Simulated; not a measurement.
SiO2:
```cif
data_O6Si3
_chemical_formula_sum 'Si3 O6'
_space_group_name_H-M_alt 'P6422'
_space_group_IT_number 181
_space_group_name_Hall 'P 64 2 (0 0 2)'
_cell_length_a 5.05939
_cell_length_b 5.05939
_cell_length_c 5.54081
_cell_angle_alpha 90.000
_cell_angle_beta 90.000
_cell_angle_gamma 120.000
loop_
_atom_site_label
_atom_site_type_symbol
_atom_site_symmetry_multiplicity
_atom_site_Wyckoff_symbol
_atom_site_fract_x
_atom_site_fract_y
_atom_site_fract_z
_atom_site_occupancy
Si1 Si 3 c 0.50000 0.00000 0.00000 1
O1 O 6 j 0.20825 0.41650 0.50000 1
```

Relaxed at zero pressure with r²SCAN (plane waves, PAW).

**Question.** The volume is raised by 6 % and shape and atoms relax at that volume. What pressure results, and how do the axes share the change?

**Answer.** -7.8 GPa; a 2.2 %, b 2.2 %, c 1.6 %; the energy rises by 21 meV/atom.

**Question.** The gap sampled on the k-mesh is 6.29 eV before. And after?

**Answer.** 6.01 eV.

**Question.** Give the new structure.

**Answer.** 
Space group P6₄22 (No. 181); a = 5.169 Å, b = 5.169 Å, c = 5.627 Å, α = 90.00°, β = 90.00°, γ = 120.00°

| atom | site | symmetry | x | y | z |
|---|---|---|---|---|---|
| Si | 3c | 222 | 0.5000 | 0.0000 | 0.0000 |
| O | 6j | ..2 | 0.2128 | 0.4255 | 0.5000 |

The phase is kept; no other phase was compared at this pressure.

Space group P6_422. This is a known high-temperature phase of the composition, computed here without temperature; only the starting structure is at zero pressure. Symmetry was held in the r²SCAN relaxation; whether a distortion lowers the energy is not shown.

Potentials: the later of the program's two PAW sets.
